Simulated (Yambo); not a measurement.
Yambo run on BaAlGeH (space group P3m1, No. 156). The wavefunctions are PBE (stringent potentials; pw.x of Quantum ESPRESSO, ONCV potentials, without SOC) ones on a 3×3×2 mesh (18 occupied bands); a = b = 4.330 Å, c = 5.081 Å, α = β = 90.00°, γ = 120.00°.

Yambo input:

```
rim_cut
gw0
dyson
el_el_corr
HF_and_locXC
ppa
em1d
RandQpts= 1000000
RandGvec= 1 Ry
EXXRLvcs= 124 Ry
VXCRLvcs= 496 Ry
Chimod= "HARTREE"
% BndsRnXp
 5 | 380 |
%
NGsBlkXp= 9 Ry
% LongDrXp
 1.0 | 1.0 | 1.0 |
%
PPAPntXp= 27.2114 eV
% GbndRnge
 1 | 380 |
%
GTermKind= "BG"
DysSolver= "n"
ExtendOut
% QPkrange
 1 | 1 | 19 | 19 |
 2 | 2 | 18 | 19 |
%
```

k points by index: 1 = Γ, 2 = A.

The o-*.qp file then holds:

```
#    K-point    Band    Eo [eV]    E [eV]    E-Eo [eV]    Vxc [eV]    Vnlxc [eV]    Sc|Eo [eV]    Sc|E [eV]    dSc/dw|Eo [eV]    Re(Z)    Im(Z)
#
    1    19    1.133107    0.989973    -0.143134    -10.20975    -6.416616    -3.975431    -3.936266    -7.452024    0.785014    -0.001565
    2    18    0.000000    -0.478964    -0.478964    -10.90707    -12.13300    0.611345    0.746965    -7.703763    0.779354    -0.001603
    2    19    1.395784    1.314672    -0.081112    -11.00853    -7.004513    -4.107569    -4.085127    -7.540049    0.783026    -0.001553
```
(The two width columns are left out.) Convergence of these settings isn't established.

Geometry relaxed with PBEsol.
